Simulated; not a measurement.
CsI$_{3}$ in space group Pnma (No. 62; Cs on 4c, I on 4c, I on 4c, I on 4c) under volume change, the unnamed program at the r²SCAN level (PAW), shape and atoms relaxed at each volume.

```json
[
 {"V (Å³/atom)": "45.464", "E − E(relaxed) (meV/atom)": "12.0", "P (GPa)": "0.96", "gap on the k-mesh (eV)": "2.09"},
 {"V (Å³/atom)": "46.963", "E − E(relaxed) (meV/atom)": "4.9", "P (GPa)": "0.57", "gap on the k-mesh (eV)": "2.10"},
 {"V (Å³/atom)": "48.461", "E − E(relaxed) (meV/atom)": "1.2", "P (GPa)": "0.26", "gap on the k-mesh (eV)": "2.12"},
 {"V (Å³/atom)": "49.960", "E − E(relaxed) (meV/atom)": "0.0", "P (GPa)": "0.00", "gap on the k-mesh (eV)": "2.14"},
 {"V (Å³/atom)": "51.459", "E − E(relaxed) (meV/atom)": "1.0", "P (GPa)": "-0.21", "gap on the k-mesh (eV)": "2.15"},
 {"V (Å³/atom)": "52.958", "E − E(relaxed) (meV/atom)": "3.7", "P (GPa)": "-0.37", "gap on the k-mesh (eV)": "2.16"},
 {"V (Å³/atom)": "54.457", "E − E(relaxed) (meV/atom)": "7.8", "P (GPa)": "-0.50", "gap on the k-mesh (eV)": "2.17"}
]
```

What does a third-order Birch–Murnaghan fit give for V₀, B₀ and B′?

V₀ = 49.96 Å³/atom, B₀ = 7.6 GPa, B′ = 6.2.

How does the gap respond to pressure near equilibrium?

dE_g/d ln V ≈ 0.4 eV, so dE_g/dP = −(dE_g/d ln V)/B₀ ≈ -58 meV/GPa (for the gap sampled on this mesh).

The first step of the workflow began from a Materials Project structure, measured or hypothetical; the Crystallography Open Database files this formula in space group No. 62, but the cells were not matched. Its standing as an ambient phase is unchecked. Symmetry was held in the r²SCAN relaxation; whether a distortion lowers the energy is not shown. Spin–orbit coupling is left out wherever it is not named.

Potentials: the later of the program's two PAW sets.
